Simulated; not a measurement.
Notes on AlAg

```
Al Ag
1.0
     2.99740    0.00000    0.00000
    -1.49870    2.59582    0.00000
    -1.49870    0.86527    9.02741
Al Ag
2 2
Direct
  0.37457 0.62543 0.12371
  0.62543 0.37457 0.87629
  0.87820 0.12180 0.63460
  0.12180 0.87820 0.36540
```

Single point with PBE, no spin polarisation. Cutoff 420 eV, PAW datasets, 10×10×10 Γ-centred k mesh, fermi-dirac filling (width 0.1 eV).

Where is the largest force?

The largest is on Al1 (and as large on other atoms): 0.17 eV/Å, components (0.00, 0.00, 0.17). It makes 38° with the line to a nearest neighbour, Ag4 at 2.78 Å, pointing towards it.

What is the formation energy?

-0.05 eV an atom against the elements' usual phases (free molecules for gases, crystals otherwise, with no correction for O₂ or N₂), so it is bound against them; other compounds may still compete. Relaxing would lower it.

What does the stress say?

The pressure is -2.3 GPa (compression positive), so with the atoms held at these fractions the cell would first shrink.

How is the charge shared?

Bader charges in e: Al +0.37, Ag -0.37. In the mean Al gives up most and Ag takes most.

What happens at the Fermi level?

It is a metal, with about 0.84 states/eV a cell as the mean within 0.25 eV of the Fermi level, mostly Al p (49 %), Al s (16 %) and Ag s (15 %).

Origin: a database entry at a rescaled volume.

Time and hardware: the run behind this (4 atoms in its input) took 34 s on one thread (processor not recorded). The program was a development build.
